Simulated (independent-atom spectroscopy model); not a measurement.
X-ray reflectivity of Rh / TiN / Ta / Si

Model calculation of the specular X-ray reflectivity by Parratt recursion with Névot-Croce roughness and Henke factors; no beam divergence or background; θ is the grazing angle of incidence, not 2θ. Photon energy 17479.3 eV; layers from the top.

```
layer  density (g/cm³)  thickness (nm)  roughness of its top (nm)
   Rh            12.37            4.17                       0.32
  TiN             4.61              13                       0.14
   Ta            15.53            46.3                        0.8
   Si             2.33       substrate                        0.4
```

(θ (°), log₁₀ R): (0.060, -0.01), (0.070, -0.01), (0.080, -0.01), (0.090, -0.01), (0.100, -0.01), (0.110, -0.01), (0.120, -0.02), (0.130, -0.02), (0.140, -0.03), (0.150, -0.04), (0.160, -0.08), (0.170, -0.81), (0.180, -0.15), (0.190, -0.07), (0.200, -0.07), (0.210, -0.09), (0.220, -0.19), (0.230, -0.61), (0.240, -1.87), (0.250, -0.85), (0.260, -0.62), (0.270, -0.62), (0.280, -0.59), (0.290, -0.73), (0.300, -0.80), (0.310, -1.02), (0.320, -1.32), (0.330, -1.49), (0.340, -2.08), (0.350, -1.67), (0.360, -1.86), (0.370, -1.51), (0.380, -1.46), (0.390, -1.67), (0.400, -1.49), (0.410, -1.65), (0.420, -2.07), (0.430, -1.95), (0.440, -2.34), (0.450, -3.42), (0.460, -2.74), (0.470, -4.42), (0.480, -2.63), (0.490, -2.55), (0.500, -3.27), (0.510, -2.62), (0.520, -2.64), (0.530, -3.86), (0.540, -3.43), (0.550, -3.50), (0.560, -3.29), (0.570, -3.04), (0.580, -3.78), (0.590, -2.91), (0.600, -2.66), (0.610, -3.14), (0.620, -3.03), (0.630, -2.74), (0.640, -3.25), (0.650, -3.31)

The reflectivity stays below one half from 0.23° on. Away from its ends the grid shows 13 minima deeper than 0.02 in log₁₀ R, and log₁₀ R is -3.3 at 0.65°. Above the critical angle this step would barely resolve the fastest fringes.
